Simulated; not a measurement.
A run. Input:

Input:
```yaml
crystal:
  lattice:
    - [1.5318, -5.7912, 0.0]
    - [1.5318, 5.7912, 0.0]
    - [0.0, 0.0, 3.0343]
  atoms:
    - { symbol: Si, position: [0.0, 0.0, 0.0] }
    - { symbol: Nb, position: [0.35307, 0.64693, 0.5] }
    - { symbol: Nb, position: [0.64693, 0.35307, 0.5] }
    - { symbol: B, position: [0.20579, 0.79421, 0.0] }
    - { symbol: B, position: [0.79421, 0.20579, 0.0] }
kpoints:
  mp_grid: { grid: [8, 8, 8] }
basis: { xc_grid: 2 }
hamiltonian:
  xc: pbesol
  pseudopotentials: { paw: { folder: ./paw }, kind: paw }
scf:
  occupations: { method: gaussian, width: 0.05 }
relax:
  f_tol: 0.02
  max_steps: 150
  cell: {}
output: { eigenvalues: true }
```

Output (shortened):

```
Pseudopotential: Si, paw, valence charge 4
Pseudopotential: Nb, paw, valence charge 13
Pseudopotential: B, paw, valence charge 3
Functional definition: PBEsol
Crystal: 5 atoms, lattice volume = 53.834 Å³
Basis set: ecut = 420 eV, 1041 PW (Γ), exchange–correlation on 90×90×48 points (8 copies of the dense FFT grid, shifted against one another)
Bands: 23, of which v1, the nominal top of the filled ones, is band 18 counted from 1 (17 counted from 0)
Symmetry: 8 space group operations
Space group: Cmmm (ITA 65), of the structure as read, at distance tolerance 3.8e-5 Å
k-points: 105 of 512
SCF 1 converged in 7 iterations: F = -9919.576135 eV  dr2 = 7.00e-8
relax step   1: F+E_penalty+E_count = -9919.57613451 eV  Δ(F+E_penalty+E_count) = +0.000e0 eV  max|allowed force component| = 3.535e0 eV/Å  Δτ_max = 0.0000 Å  P = +26.324 GPa  Ω = 53.834 Å³  (7 SCF iters, dr2 threshold 1.00e-7 eV, accepted)
Crystal: 5 atoms, lattice volume = 57.330 Å³
Basis set: ecut = 420 eV, 1145 PW (Γ), exchange–correlation on 90×90×48 points (8 copies of the dense FFT grid, shifted against one another)
SCF 2 converged in 6 iterations: F = -9920.506278 eV  dr2 = 1.24e-7
relax step   2: F+E_penalty+E_count = -9920.50627794 eV  Δ(F+E_penalty+E_count) = -9.301e-1 eV  max|allowed force component| = 5.285e-1 eV/Å  Δτ_max = 0.1284 Å  P = +0.817 GPa  Ω = 57.330 Å³  energy of the carried Pulay correction = -1.258e-3 eV  (6 SCF …
Crystal: 5 atoms, lattice volume = 57.470 Å³
Basis set: ecut = 420 eV, 1129 PW (Γ), exchange–correlation on 90×90×48 points (8 copies of the dense FFT grid, shifted against one another)
SCF 3 converged in 6 iterations: F = -9920.623460 eV  dr2 = 1.63e-9
relax step   3: F+E_penalty+E_count = -9920.62346044 eV  Δ(F+E_penalty+E_count) = -1.172e-1 eV  max|allowed force component| = 1.841e-1 eV/Å  Δτ_max = 0.0080 Å  P = -0.728 GPa  Ω = 57.470 Å³  energy of the carried Pulay correction = -1.307e-3 eV  (6 SCF …
Crystal: 5 atoms, lattice volume = 56.890 Å³
Basis set: ecut = 420 eV, 1121 PW (Γ), exchange–correlation on 90×90×48 points (8 copies of the dense FFT grid, shifted against one another)
SCF 4 converged in 6 iterations: F = -9920.631991 eV  dr2 = 8.20e-10
relax step   4: F+E_penalty+E_count = -9920.63199090 eV  Δ(F+E_penalty+E_count) = -8.530e-3 eV  max|allowed force component| = 3.891e-2 eV/Å  Δτ_max = 0.0134 Å  P = +1.260 GPa  Ω = 56.890 Å³  energy of the carried Pulay correction = -1.104e-3 eV  (6 SCF …
Crystal: 5 atoms, lattice volume = 57.210 Å³
SCF 5 converged in 6 iterations: F = -9920.633892 eV  dr2 = 2.77e-11
relax step   5: F+E_penalty+E_count = -9920.63389230 eV  Δ(F+E_penalty+E_count) = -1.901e-3 eV  max|allowed force component| = 4.402e-2 eV/Å  Δτ_max = 0.0032 Å  P = +0.096 GPa  Ω = 57.210 Å³  energy of the carried Pulay correction = -1.216e-3 eV  (6 SCF …
Crystal: 5 atoms, lattice volume = 57.236 Å³
SCF 6 converged in 6 iterations: F = -9920.634119 eV  dr2 = 9.83e-12
relax step   6: F+E_penalty+E_count = -9920.63411896 eV  Δ(F+E_penalty+E_count) = -2.267e-4 eV  max|allowed force component| = 7.739e-3 eV/Å  Δτ_max = 0.0039 Å  P = +0.077 GPa  Ω = 57.236 Å³  energy of the carried Pulay correction = -1.226e-3 eV  (6 SCF …
Crystal: 5 atoms, lattice volume = 57.260 Å³
SCF 7 converged in 6 iterations: F = -9920.634125 eV  dr2 = 2.98e-13
relax step   7: F+E_penalty+E_count = -9920.63412541 eV  Δ(F+E_penalty+E_count) = -6.447e-6 eV  max|allowed force component| = 2.435e-3 eV/Å  Δτ_max = 0.0007 Å  P = -0.004 GPa  Ω = 57.260 Å³  energy of the carried Pulay correction = -1.234e-3 eV  (6 SCF …
Crystal: 5 atoms, lattice volume = 57.260 Å³
Basis set: ecut = 420 eV, 1129 PW (Γ), exchange–correlation on 80×80×48 points (8 copies of the dense FFT grid, shifted against one another)
SCF 8 converged in 6 iterations: F = -9920.637840 eV  dr2 = 4.89e-14
relax step   8: F+E_penalty+E_count = -9920.63784016 eV  Δ(F+E_penalty+E_count) = -3.715e-3 eV  max|allowed force component| = 2.313e-3 eV/Å  Δτ_max = 0.0000 Å  P = +0.077 GPa  Ω = 57.260 Å³  stress off target by 1.77e-1 GPa  SCF on the basis re-selected at …
Crystal: 5 atoms, lattice volume = 57.277 Å³
SCF 9 converged in 6 iterations: F = -9920.637854 eV  dr2 = 3.77e-13
relax step   9: F+E_penalty+E_count = -9920.63785381 eV  Δ(F+E_penalty+E_count) = -1.365e-5 eV  max|allowed force component| = 2.268e-3 eV/Å  Δτ_max = 0.0001 Å  P = +0.003 GPa  Ω = 57.277 Å³  energy of the carried Pulay correction = -6.329e-6 eV  (6 SCF …
Crystal: 5 atoms, lattice volume = 57.277 Å³
SCF 10 converged in 7 iterations: F = -9920.637861 eV  dr2 = 3.42e-15
relax step  10: F+E_penalty+E_count = -9920.63786141 eV  Δ(F+E_penalty+E_count) = -7.602e-6 eV  max|allowed force component| = 2.267e-3 eV/Å  Δτ_max = 0.0000 Å  P = +0.003 GPa  Ω = 57.277 Å³  stress off target by 1.16e-2 GPa  SCF on the basis re-selected at …
SCF converged after 7 iterations
Stability not checked: this state was not tested for a lower state beside it, because too few of the mixer's solves of this state at the end of the SCF gave a …
Free energy (F): -9920.637861 eV
Harris-Foulkes:  -9920.637861 eV  (|F-HF|=3.64e-12)
Internal energy: -9920.634741 eV  (E = F + TS)
E sigma→0 (E₀):  -9920.636301 eV
Entropy (-TS):   -0.003120 eV (-0.624 meV/atom)
Fermi energy:    17.141053 eV
--- Per-component energies (eV) ---
  E_band       = -71.535345
  E_kinetic    = 894.464005
  E_local      = -1484.872919  (includes V_loc(G=0)·N_el)
  E_nonlocal   = 229.489829
  E_hartree    = 532.748282
  E_xc         = -455.547966
  E_vxc        = -531.897728  (∫ρ·V_xc dr)
  E_paw        = -6700.639991  (= ΣΔE_a)
  E_vpaw       = -244.215231  (= ΣTr[D̂ρ^β])
  E_aug_tail   = 0.000136  (compensation charges beyond the density's cutoff)
  E_ewald      = -2936.714519
  E_core_change = 0.438402  (= ΣΔE_core)
  E_smearing   = -0.003120  (= −TS)
  E_closure    = 0.000000  (closes the sum)
  Σ components = -9920.637861   (vs F -9920.637861, Δ=0.00e0)
--- Forces (eV/Å), atoms counted from 1 ---
  atom   1  Si     0.00000000     0.00000000     0.00000000
  atom   2  Nb     0.00000000     0.00226679     0.00000000
  atom   3  Nb     0.00000000    -0.00226679     0.00000000
  atom   4  B      0.00000000    -0.00096477     0.00000000
  atom   5  B      0.00000000     0.00096477     0.00000000
  max |Σ_I F_I| component: 3.25e-19 eV/Å
--- Stress (GPa, compression-positive) ---
        0.003900       0.000000       0.000000
        0.000000      -0.005525       0.000000
        0.000000       0.000000       0.011563
  P = ⅓ Tr σ = 0.0033 GPa (0.033 kbar)
--- Band table (eV; the first three rows and the last of 105) ---
  k-point 0: bands = ["-37.6707", "-37.5645", "-14.2274", "-13.8551", "-13.7209", "-13.6242", "-13.5278", "-13.3586", "4.2991", "8.6915", "8.7113", "13.0497", "13.4775", "13.7141", "14.1156", "14.3738", "16.7696", "17.0129", "18.5181", "18.7962", "19.0653", "19.3407", "20.3892"]
  k-point 1: bands = ["-37.6674", "-37.5614", "-14.2191", "-13.9073", "-13.7652", "-13.6191", "-13.5236", "-13.3547", "4.5411", "8.5014", "8.9518", "12.9532", "13.3558", "13.5677", "14.1778", "14.5275", "16.9131", "16.9253", "17.9450", "18.3022", "18.3434", "20.1660", "20.2428"]
  k-point 2: bands = ["-37.6595", "-37.5541", "-14.1990", "-14.0311", "-13.8708", "-13.6068", "-13.5134", "-13.3454", "5.1921", "8.0827", "9.6672", "11.8933", "13.0425", "13.9292", "14.1227", "14.9646", "16.4062", "17.3011", "17.5130", "17.5934", "18.1323", "19.6319", "20.7004"]
  k-point 104: bands = ["-37.6114", "-37.5811", "-14.1427", "-14.0777", "-13.8197", "-13.7039", "-13.6260", "-13.4611", "6.3910", "7.7489", "11.0229", "11.3623", "12.4112", "13.0458", "13.7331", "13.9967", "16.5361", "16.5824", "16.7241", "19.1272", …
--- Relaxed structure (8 steps of the walk, 8 accepted, 2 SCFs on fresh bases) ---
  F+E_penalty+E_count = -9920.63786141 eV   max|allowed force component| = 2.267e-3 eV/Å   (the final SCF, on the basis selected at the relaxed cell)
  cell:  # Å, volume = 57.2770 Å³
    - [1.5668997863810488, -5.510411386544049, 0.0]
    - [1.5668997863810488, 5.510411386544049, 0.0]
    - [0.0, 0.0, 3.3168415594225715]
  atoms:
    - { symbol: Si, position: [0.0, 0.0, 0.0] }
    - { symbol: Nb, position: [0.36572993669593296, 0.634270063304067, 0.5000000000000001] }
    - { symbol: Nb, position: [0.634270063304067, 0.36572993669593296, 0.5000000000000001] }
    - { symbol: B, position: [0.2097780770743568, 0.7902219229256432, 0.0] }
    - { symbol: B, position: [0.7902219229256432, 0.2097780770743568, 0.0] }
```

Cost: about 60 core-seconds (a rough figure) on shared cores.

The start of the workflow was typed in or built on a structure type; neither database checked (COD, Materials Project) lists it. Its standing as an ambient phase is unchecked. The cell was relaxed with PBEsol under the symmetry of its start; its stability against distortions is not shown here. The run is not spin-polarised. Spin–orbit coupling is left out wherever it is not named.

Potentials: the earlier of the program's two PAW sets. The files were generated under PBE; for other functionals the program regenerates the frozen cores, and for LDA and PBEsol the local potential too.

The program is a plane-wave DFT code.
